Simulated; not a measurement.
Rb₂ScAgCl₆ in space group Fm-3m (No. 225; Rb on 8c, Sc on 4a, Ag on 4b, Cl on 24e) at seven volumes, the unnamed program at the r²SCAN level (PAW), the cubic cell held fixed and the atoms relaxed at each. One row is withheld.

| V (Å³/atom) | P (GPa) |
|---|---|
| 25.289 | 3.80 |
| 26.122 | 2.29 |
| 26.956 | ? |
| 27.790 | 0.00 |
| 28.623 | -0.84 |
| 29.457 | -1.53 |
| 30.291 | -2.10 |

**Question.** Fit the shown pressures and predict the withheld one.

**Answer.** P = (3/2)B₀(x^(7/2) − x^(5/2))[1 + (3/4)(B′ − 4)(x − 1)] with x = (V₀/V)^(2/3). Least squares on the six rows gives V₀ = 27.794 Å³/atom, B₀ = 31.0 GPa, B′ = 5.54. At V = 26.956, x = 1.0206 and P = 1.03 GPa. The run itself gave 1.04 GPa.

The workflow started from a Materials Project entry (that database holds measured and hypothetical structures alike); the Crystallography Open Database copy checked does not list it. Whether it is the stable phase at ambient conditions was not checked. The cell was relaxed with r²SCAN under the symmetry of its start; whether a distortion lowers the energy is not shown. The run is not spin-polarised.

Potentials: the later of the program's two PAW sets.
